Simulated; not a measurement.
Given:

TiN:
```cif
data_N4Ti4
_chemical_formula_sum 'Ti4 N4'
_space_group_name_H-M_alt 'Fm-3m'
_space_group_IT_number 225
_space_group_name_Hall '-F 4 2 3'
_cell_length_a 4.24664
_cell_length_b 4.24664
_cell_length_c 4.24664
_cell_angle_alpha 90.000
_cell_angle_beta 90.000
_cell_angle_gamma 90.000
loop_
_atom_site_label
_atom_site_type_symbol
_atom_site_symmetry_multiplicity
_atom_site_Wyckoff_symbol
_atom_site_fract_x
_atom_site_fract_y
_atom_site_fract_z
_atom_site_occupancy
Ti1 Ti 4 a 0.00000 0.00000 0.00000 1
N1 N 4 b 0.50000 0.50000 0.50000 1
```
(The calculation used a cell of 2 atoms; values per cell refer to that cell.)

This is the PBE-relaxed structure.

Problem. All from plane-wave PAW PBE, unless another level is named. Predict the electronic character.

Solution. metallic (no gap).

Problem. Predict the formation energy from the elements (no fitted shifts).

Solution. -1.70 eV/atom.

Problem. What about the density of states at the Fermi level?

Solution. 0.42 states/eV per atom (mean over ±0.08 eV).

The PBE relaxation kept the symmetry of its start; phonons on a q-mesh show no instability. The run is not spin-polarised. With an odd number of electrons in the cell and no spin polarisation, the count alone makes it a metal. The references are the lowest solids computed at this level, not always the standard phases (solids in place of the gases).

Potentials: the later of the program's two PAW sets.
